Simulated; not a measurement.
VN (zinc blende, F-43m) under volume change, HSE06 in a plane-wave PAW code, scaled uniformly.

```json
[
 {"V (Å³/atom)": "10.477", "E − E(relaxed) (meV/atom)": "68.2", "P (GPa)": "23.00", "gap on the k-mesh (eV)": "0.41"},
 {"V (Å³/atom)": "10.822", "E − E(relaxed) (meV/atom)": "28.6", "P (GPa)": "14.06", "gap on the k-mesh (eV)": "0.31"},
 {"V (Å³/atom)": "11.168", "E − E(relaxed) (meV/atom)": "6.7", "P (GPa)": "6.44", "gap on the k-mesh (eV)": "0.22"},
 {"V (Å³/atom)": "11.513", "E − E(relaxed) (meV/atom)": "0.0", "P (GPa)": "-0.03", "gap on the k-mesh (eV)": "0.13"},
 {"V (Å³/atom)": "11.858", "E − E(relaxed) (meV/atom)": "6.2", "P (GPa)": "-5.53", "gap on the k-mesh (eV)": "0.05"},
 {"V (Å³/atom)": "12.204", "E − E(relaxed) (meV/atom)": "23.0", "P (GPa)": "-10.02", "gap on the k-mesh (eV)": "0.06"},
 {"V (Å³/atom)": "12.549", "E − E(relaxed) (meV/atom)": "49.0", "P (GPa)": "-13.97", "gap on the k-mesh (eV)": "0.13"}
]
```

Question: What does a third-order Birch–Murnaghan fit give for V₀, B₀ and B′?

Answer: V₀ = 11.51 Å³/atom, B₀ = 197 GPa, B′ = 4.6.

A made-up cell: these elements were put on the sites of a structure type; the Crystallography Open Database copy checked does not list it. It is not the phase usual at ambient conditions (space group No. 225). Symmetry was held in the HSE06 relaxation; its stability against distortions is not shown here. Magnetic state: ferromagnetic, the only order run, not a proven ground state. The cell computed holds one magnetic atom, so no antiferromagnetic order was within reach. Other orbital occupations within this spin state were not tried.

Potentials: the later of the program's two PAW sets.
